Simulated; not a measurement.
**GaNiO3: rattling a relaxed structure**

It was reached by relaxing an invented guess, and it needn't be the stable form of this composition.

These are results of an electronic-structure code, DFT PBE, scalar-relativistic, plane waves, PAW, not measurements. Plane waves to 420 eV, a k mesh through Γ of 12×8×8 on the computed 5-atom cell and Gaussian smearing (0.01 eV); collinear spin from starting moments 0.0 0.8 0.0 0.0 0.0 μB.

The cell below (5 atoms, space group Amm2 (No. 38)) is relaxed within its symmetry.

```
Ga Ni O
1.0
     2.95882    0.00000    0.00000
     0.00000    2.68527    4.31862
     0.00000   -2.68527    4.31862
Ga Ni O
1 1 3
Direct
  0.00000 0.45598 0.45598
  0.50000 0.80976 0.80976
  0.50000 0.57787 0.57787
  0.00000 0.04585 0.60074
  0.00000 0.60074 0.04585
```

For the test it was strained at random (σ = 1.5 % a component), the atoms were moved at random (σ = 0.15 Å), and all was relaxed again on a coarse 8×6×6 mesh (in the run’s order of axes) with 0.20 eV smearing, with no symmetry imposed.

No Hubbard U is applied to the 3d shell of Ni. The magnetic state reached may not be the lowest.

Question: Does it come back?

Answer: It doesn't return. The energy falls by 14 meV/atom on that mesh, the volume changes by -5.5 %, and the end has space group Pm (No. 6) at a loose tolerance. Relaxed again on an 8×12×8 mesh with 0.01 eV smearing, the new structure lies 14 meV/atom below the first (mesh in the axes of the run's cell; the cell below is made exact in the group named). Space group Pm (No. 6), monoclinic, a = 4.882 Å, b = 2.953 Å, c = 4.960 Å, β = 115.2°. Ga has 4 O at 1.83–1.90 Å; around Ni lie 5 O at 1.89–2.01 Å; O on its first site has 2 Ga at 1.83 Å and 1 Ni at 2.01 Å; around O on its second site lie 1 Ga at 1.86 Å and 2 Ni at 1.89 Å; 1 more site not described.

```cif
data_structure
_symmetry_space_group_name_H-M 'P 1'
_symmetry_Int_Tables_number 1
_cell_length_a 4.8823
_cell_length_b 2.9531
_cell_length_c 4.9595
_cell_angle_alpha 90.000
_cell_angle_beta 115.168
_cell_angle_gamma 90.000
_cell_volume 64.72
loop_
_atom_site_label
_atom_site_type_symbol
_atom_site_fract_x
_atom_site_fract_y
_atom_site_fract_z
_atom_site_occupancy
Ga1 Ga 0.44513 0.00000 0.54081 1
Ni1 Ni 0.82719 0.50000 0.20890 1
O1 O 0.49397 0.50000 0.34670 1
O2 O 0.69485 0.00000 0.94724 1
O3 O 0.02907 0.00000 0.46615 1
```

Wall time of the runs with 5 atoms in the input, where recorded: PBE single point, 15 s on 4 threads; PBE cell relaxation (3 runs), 2.3 to 4.4 min each on 1 to 4 threads. They ran on Arm Neoverse V2. Launch command of the longest: `dft run input.yaml --threads 4 --pin off --max-ram 10240MiB --backend cpu --events-out ev --progress --plain --runs-dir out`. The times give a sense of scale, and aren't a controlled comparison. The hosts were shared, and the program was a development build.
